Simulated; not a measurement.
# A decomposition energy, worked out: CdTeSe3

The calculation used an electronic-structure code, DFT PBE, scalar-relativistic, plane waves, PAW. All cells share a 420 eV cutoff and Γ-centred k meshes spaced at most about 0.3 Å⁻¹ (about 0.25 or finer for metals, 2π included). No spin polarisation.

Energies over the elements count from the elements' standard structures at the same level, with no fitted energy shifts.

All energies are static (0 K, no zero-point motion). Weakly bound directions are ill-defined at this level, which has no dispersion term (TeSe2 C2). These runs have no spin–orbit coupling, which can matter for Te. The reference forms of Se and Te are held partly by dispersion forces, which this level lacks.

A trial structure of CdTeSe3 (reached from: BaCO3 type (R32); relaxed: space group R32 (No. 155), a = 7.040 Å, c = 10.666 Å) has a formation energy of 0.057 eV/atom. At its composition the lowest mixture among the elements and 9 reference phases computed alike (others may be missing) consists of these:

```json
{"phase": "CdSe (F-43m)", "source": "Materials Project", "ΔE_f (eV/atom)": "-0.633"}
{"phase": "TeSe2 (C2)", "source": "Materials Project", "ΔE_f (eV/atom)": "-0.010"}
```

**Question.** Write the balanced decomposition and find its energy per atom, per formula unit and per mole of formula units.

**Answer.** Balancing Cd, Te and Se gives CdTeSe3 → CdSe + TeSe2. The left side holds 5 atoms, and the products take 2/5 (CdSe) and 3/5 (TeSe2) of them. The mixture therefore lies at 2/5 × (-0.633) + 3/5 × (-0.010) = -0.259 eV/atom. The reaction energy is -0.259 − (0.057) = -0.316 eV/atom. Times 5 atoms that is -1.580 eV per CdTeSe3, and times 96.485 it is -152 kJ per mole of CdTeSe3. Decomposition is downhill, so the trial structure is unstable against this mixture.
